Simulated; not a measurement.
Computed with an electronic-structure code, DFT r2SCAN, scalar-relativistic, plane waves, PAW. Settings: cutoff 500 eV, Γ-centred meshes no coarser than 0.19 Å⁻¹ for metals and 0.3 Å⁻¹ for insulators (2π included), Gaussian smearing.

These are static lattice energies at zero pressure. The comparison covers the computed candidates alone. The k mesh leaves about 4 meV/atom of noise in metals. No run is spin-polarised.

Which is lower for ScAl, the CrB (Sc on Cr sites) or the CuAu (L1_0) structure, and by how much?

The CuAu (L1_0) structure, by 32 meV/atom. It takes 19.3 Å³/atom against 20.2.

Which is lower for ScAl, the CrB (Sc on Cr sites) or the caesium chloride structure, and by how much?

The caesium chloride structure, by 39 meV/atom. It takes 19.1 Å³/atom against 20.2.

Run times: 7 of the runs behind this (r2SCAN cell relaxation) took 12 s to 7.7 min of wall time each (median 24 s), on 1 to 2 threads of Arm Neoverse V1 or Intel Xeon 6975P-C (Granite Rapids), where recorded. Some shared hosts; development build.
